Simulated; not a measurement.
Consider the following.

SiC:
```
SiC
1.0
    0.00000     2.02771     2.02771
    2.02771     0.00000     2.02771
    2.02771     2.02771     0.00000
Si C
1 1
Direct
  0.00000   0.00000   0.00000
  0.50000   0.50000   0.50000
```

This is the PBE-relaxed structure.

All from PBE (plane waves, PAW), unless another level is named. Give the electronic character.

metallic (no gap).

And the formation energy from the elements (no fitted shifts)?

0.53 eV/atom.

Give the density of states at the Fermi level.

0.19 states/eV per atom (mean over ±0.08 eV).

Space group Fm-3m (rock salt). This is a known high-pressure phase of the composition, computed here at zero pressure and temperature. The PBE relaxation kept the symmetry of its start; whether a distortion lowers the energy is not shown. Its formation energy is positive at this level, so the cell may be metastable or incomplete. The references are the lowest solids computed at this level, not always the standard phases.

Potentials: the earlier of the program's two PAW sets.
